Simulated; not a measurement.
A run. Input:

Input:
```yaml
crystal:
  lattice:
    - [0.0, 3.012797394, 3.012797394]
    - [3.012797394, 0.0, 3.012797394]
    - [3.012797394, 3.012797394, 0.0]
  atoms:
    - { symbol: Sr, position: [0.0, 0.0, 0.0] }
kpoints:
  mp_grid: { grid: [8, 8, 8] }
basis: { xc_grid: 2 }
hamiltonian:
  xc: pbe
  pseudopotentials: { kind: paw }
scf:
  occupations: { method: gaussian, width: 0.01 }
relax:
  f_tol: 0.01
  max_steps: 60
  cell: { stress_tol: 0.004 }
output: { eigenvalues: true }
```

Output (shortened):

```
Pseudopotential: Sr, paw, valence charge 10
Functional definition: PBE
Crystal: 1 atoms, lattice volume = 54.694 Å³
Basis set: ecut = 420 eV, 1067 PW (Γ), exchange–correlation on 60×60×60 points (8 copies of the dense FFT grid, shifted against one another)
Bands: 9, of which v1, the nominal top of the filled ones, is band 5 counted from 1 (4 counted from 0)
Symmetry: 48 space group operations
Space group: Fm-3m (ITA 225), of the structure as read, at distance tolerance 3.8e-5 Å
k-points: 29 of 512
SCF iter   1: F=—  HF=-3544.225395 eV  |F-HF|=—  |Δ(HF+E_count)|=         —  Δρ=1.07e-3  dr2=9.67e-4  ethr=1.77e-3  ⟨swp⟩=7.5  Hψ=2362  notcnv=0
preconditioner: auto → none
SCF iter   2: F=—  HF=-3544.225823 eV  |F-HF|=—  |Δ(HF+E_count)|=   4.28e-4  Δρ=4.82e-4  dr2=2.10e-4  ethr=9.67e-6  ⟨swp⟩=3.1  Hψ=817  notcnv=0
SCF iter   3: F=—  HF=-3544.225869 eV  |F-HF|=—  |Δ(HF+E_count)|=   4.55e-5  Δρ=1.07e-4  dr2=6.51e-6  ethr=2.10e-6  ⟨swp⟩=1.0  Hψ=261  notcnv=0
SCF iter   4: F=—  HF=-3544.225864 eV  |F-HF|=—  |Δ(HF+E_count)|=   4.51e-6  Δρ=2.64e-5  dr2=1.61e-7  ethr=6.51e-8  ⟨swp⟩=2.5  Hψ=397  notcnv=0
iter 5 did not close the SCF: its close was put off for the readings that it lacked (scf_convergence_deferred on its scf_iter line)
SCF iter   5: F=-3544.225864 eV  HF=-3544.225864 eV  |F-HF|=5.51e-9  |Δ(HF+E_count)|=   2.45e-8  Δρ=1.42e-5  dr2=3.76e-8  ethr=1.61e-9  ⟨swp⟩=1.5  Hψ=298  notcnv=0
SCF iter   6: F=-3544.225864 eV  HF=-3544.225864 eV  |F-HF|=2.19e-9  |Δ(HF+E_count)|=   1.07e-9  Δρ=3.29e-6  dr2=3.77e-9  ethr=3.76e-10  ⟨swp⟩=3.0  Hψ=1040  notcnv=0
SCF 1 converged in 6 iterations: F = -3544.225864 eV  dr2 = 3.77e-9
relax step   1: F+E_penalty+E_count = -3544.22586412 eV  Δ(F+E_penalty+E_count) = +0.000e0 eV  max|allowed force component| = 0.000e0 eV/Å  Δτ_max = 0.0000 Å  P = -0.040 GPa  Ω = 54.694 Å³  (6 SCF iters, dr2 threshold 1.00e-7 eV, accepted)
Crystal: 1 atoms, lattice volume = 54.633 Å³
iter 1 solved again at ethr=1.46e-9 eV; its pass at ethr=3.10e-3 eV (dr2=1.46e-7 eV) is discarded
SCF iter   1: F=—  HF=-3544.225877 eV  |F-HF|=—  |Δ(HF+E_count)|=         —  Δρ=1.15e-5  dr2=9.01e-8  ethr=1.46e-9  ⟨swp⟩=3.1  Hψ=2487  notcnv=0
preconditioner: auto → none
SCF iter   2: F=—  HF=-3544.225878 eV  |F-HF|=—  |Δ(HF+E_count)|=   2.78e-7  Δρ=5.79e-6  dr2=2.35e-8  ethr=9.01e-10  ⟨swp⟩=1.0  Hψ=261  notcnv=0
SCF iter   3: F=-3544.225878 eV  HF=-3544.225878 eV  |F-HF|=3.64e-12  |Δ(HF+E_count)|=   3.25e-9  Δρ=3.05e-7  dr2=1.88e-11  ethr=4.08e-11  ⟨swp⟩=4.0  Hψ=1016  notcnv=0
SCF 2 converged in 3 iterations: F = -3544.225878 eV  dr2 = 1.88e-11
relax step   2: F+E_penalty+E_count = -3544.22587769 eV  Δ(F+E_penalty+E_count) = -1.356e-5 eV  max|allowed force component| = 0.000e0 eV/Å  Δτ_max = 0.0000 Å  P = -0.027 GPa  Ω = 54.633 Å³  energy of the carried Pulay correction = +7.524e-7 eV  (3 SCF iters, …
Crystal: 1 atoms, lattice volume = 54.516 Å³
iter 1 solved again at ethr=4.60e-9 eV; its pass at ethr=3.10e-3 eV (dr2=4.60e-7 eV) is discarded
SCF iter   1: F=—  HF=-3544.225888 eV  |F-HF|=—  |Δ(HF+E_count)|=         —  Δρ=2.12e-5  dr2=2.90e-7  ethr=4.60e-9  ⟨swp⟩=3.0  Hψ=2485  notcnv=0
preconditioner: auto → none
SCF iter   2: F=—  HF=-3544.225889 eV  |F-HF|=—  |Δ(HF+E_count)|=   3.15e-7  Δρ=1.05e-5  dr2=7.48e-8  ethr=2.90e-9  ⟨swp⟩=1.0  Hψ=261  notcnv=0
SCF iter   3: F=-3544.225889 eV  HF=-3544.225889 eV  |F-HF|=3.18e-11  |Δ(HF+E_count)|=   1.63e-8  Δρ=4.83e-7  dr2=9.63e-11  ethr=1.76e-11  ⟨swp⟩=4.6  Hψ=1072  notcnv=0
SCF 3 converged in 3 iterations: F = -3544.225889 eV  dr2 = 9.63e-11
relax step   3: F+E_penalty+E_count = -3544.22588879 eV  Δ(F+E_penalty+E_count) = -1.110e-5 eV  max|allowed force component| = 0.000e0 eV/Å  Δτ_max = 0.0000 Å  P = +0.000 GPa  Ω = 54.516 Å³  energy of the carried Pulay correction = +2.189e-6 eV  (3 SCF iters, …
Crystal: 1 atoms, lattice volume = 54.516 Å³
iter 1 solved again at ethr=6.00e-8 eV; its pass at ethr=3.10e-3 eV (dr2=6.00e-6 eV) is discarded
SCF iter   1: F=—  HF=-3544.225889 eV  |F-HF|=—  |Δ(HF+E_count)|=         —  Δρ=1.96e-6  dr2=4.53e-10  ethr=6.00e-8  ⟨swp⟩=4.3  Hψ=3448  notcnv=0
preconditioner: auto → none
SCF iter   2: F=—  HF=-3544.225887 eV  |F-HF|=—  |Δ(HF+E_count)|=   2.38e-6  Δρ=5.97e-7  dr2=3.19e-11  ethr=4.53e-12  ⟨swp⟩=3.6  Hψ=548  notcnv=0
SCF iter   3: F=—  HF=-3544.225887 eV  |F-HF|=—  |Δ(HF+E_count)|=  7.28e-11  Δρ=2.27e-7  dr2=4.61e-12  ethr=3.19e-13 (applied; sched 1.00e-12)  ⟨swp⟩=2.0  Hψ=405  notcnv=0
SCF iter   4: F=—  HF=-3544.225887 eV  |F-HF|=—  |Δ(HF+E_count)|=  1.32e-11  Δρ=4.32e-8  dr2=3.58e-13  ethr=4.61e-14 (applied; sched 1.00e-12)  ⟨swp⟩=3.0  Hψ=406  notcnv=0
SCF iter   5: F=-3544.225887 eV  HF=-3544.225887 eV  |F-HF|=1.82e-12  |Δ(HF+E_count)|=  1.36e-12  Δρ=2.61e-9  dr2=1.31e-15  ethr=1.00e-12  ⟨swp⟩=4.9  Hψ=839  notcnv=0
SCF 4 converged in 5 iterations: F = -3544.225887 eV  dr2 = 1.31e-15
relax step   4: F+E_penalty+E_count = -3544.22588657 eV  Δ(F+E_penalty+E_count) = +2.224e-6 eV  max|allowed force component| = 0.000e0 eV/Å  Δτ_max = 0.0000 Å  P = +0.000 GPa  Ω = 54.516 Å³  stress off target by 5.42e-5 GPa  SCF on the basis re-selected at …
basis re-selected at this cell: Δ(F+E_penalty+E_count) = +2.224e-6 eV, ΔP =  0.000 GPa vs the last step
SCF converged after 5 iterations
Stability not checked: this state was not tested for a lower state beside it, because too few of the mixer's solves of this state at the end of the SCF gave a …
Free energy (F): -3544.225887 eV
Harris-Foulkes:  -3544.225887 eV  (|F-HF|=1.82e-12)
Internal energy: -3544.225676 eV  (E = F + TS)
E sigma→0 (E₀):  -3544.225781 eV
Entropy (-TS):   -0.000211 eV (-0.211 meV/atom)
Fermi energy:    5.148329 eV
--- Per-component energies (eV) ---
  E_band       = -135.547027
  E_kinetic    = 241.476671
  E_local      = -768.423404  (includes V_loc(G=0)·N_el)
  E_nonlocal   = 202.858735
  E_hartree    = 194.272916
  E_xc         = -171.264866
  E_vxc        = -159.300422  (∫ρ·V_xc dr)
  E_paw        = -2694.716687  (= ΣΔE_a)
  E_vpaw       = -40.704438  (= ΣTr[D̂ρ^β])
  E_aug_tail   = -0.000001  (compensation charges beyond the density's cutoff)
  E_ewald      = -548.429039
  E_smearing   = -0.000211  (= −TS)
  E_closure    = 0.000000  (closes the sum)
  Σ components = -3544.225887   (vs F -3544.225887, Δ=0.00e0)
  [band-id]    e_kinetic+e_local+e_nonlocal+2·e_hartree+e_vxc+e_vpaw+e_augmentation_tail = -135.547027   (vs E_band -135.547027, Δ=-5.95e-7)
--- Forces (eV/Å), atoms counted from 1 ---
  atom   1  Sr     0.00000000     0.00000000     0.00000000
  max |Σ_I F_I| component: 0.0 eV/Å
--- Stress (GPa, compression-positive) ---
        0.000054       0.000000       0.000000
        0.000000       0.000054       0.000000
        0.000000       0.000000       0.000054
  P = ⅓ Tr σ = 0.0001 GPa (0.001 kbar)
--- Band table (eV; the first three rows and the last of 29) ---
  k-point 0: bands = ["-31.4390", "-13.3271", "-13.3271", "-13.3271", "1.4738", "7.4930", "7.4930", "7.4930", "8.9739"]
  k-point 1: bands = ["-31.4369", "-13.3575", "-13.3311", "-13.3311", "1.7249", "7.1225", "7.5999", "7.5999", "8.8375"]
  k-point 2: bands = ["-31.4317", "-13.4299", "-13.3410", "-13.3410", "2.4221", "6.3985", "7.6434", "7.6434", "8.9171"]
  k-point 28: bands = ["-31.4197", "-13.4596", "-13.4596", "-13.4028", "5.1941", "5.7696", "5.7696", "7.3974", "10.3397"]
--- Relaxed structure (3 steps of the walk, 3 accepted, 1 SCFs on fresh bases) ---
  F+E_penalty+E_count = -3544.22588657 eV   max|allowed force component| = 0.000e0 eV/Å   (the final SCF, on the basis selected at the relaxed cell)
  cell:  # Å, volume = 54.5159 Å³
    - [0.0, 3.009522822804398, 3.009522822804398]
    - [3.009522822804398, 0.0, 3.009522822804398]
    - [3.009522822804398, 3.009522822804398, 0.0]
  atoms:
    - { symbol: Sr, position: [0.0, 0.0, 0.0] }
```

Cost: very roughly 4 core-seconds on shared cores.

The cell was relaxed with PBE under the symmetry of its start. Scalar-relativistic: spin–orbit coupling is off unless named, which matters more the heavier the elements.

Potentials: the later of the program's two PAW sets.

The program is a plane-wave DFT code.
